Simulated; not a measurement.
According to the unnamed program at the r²SCAN+D4 level (PAW), Ti4HS8 in the trigonal phase (P3m1; Pearson symbol hP13) relaxes to a = 6.865 Å, c = 5.887 Å. Ti on 3d has 6 nearest neighbours from 2.39 Å (octahedral); S on 3d has 3 nearest neighbours from 2.41 Å (trigonal pyramidal); S on 3d has 3 nearest neighbours from 2.40 Å (trigonal pyramidal). Its formation energy from the elements is -1.38 eV/atom, with no fitted shifts.

Electronic character: metallic (no gap). The magnetic state found is non-magnetic (starting moments vanished).

The bulk modulus is 28.6 GPa. Bader charges are Ti +1.82 to +1.84, S -0.98 to -0.68, H +0.12 e.

The start of the workflow was typed in or built on a structure type; neither database checked (COD, Materials Project) lists it. Whether it is the stable phase at ambient conditions was not checked. The cell was relaxed with r²SCAN+D4 under the symmetry of its start; its stability against distortions is not shown here. The workflow began spin-polarised and lost its moments. The references are the lowest solids computed at this level, not always the standard phases (solids in place of the gases).

Potentials: the earlier of the program's two PAW sets. The files were generated under PBE; for other functionals the program regenerates the frozen cores, and for LDA and PBEsol the local potential too.
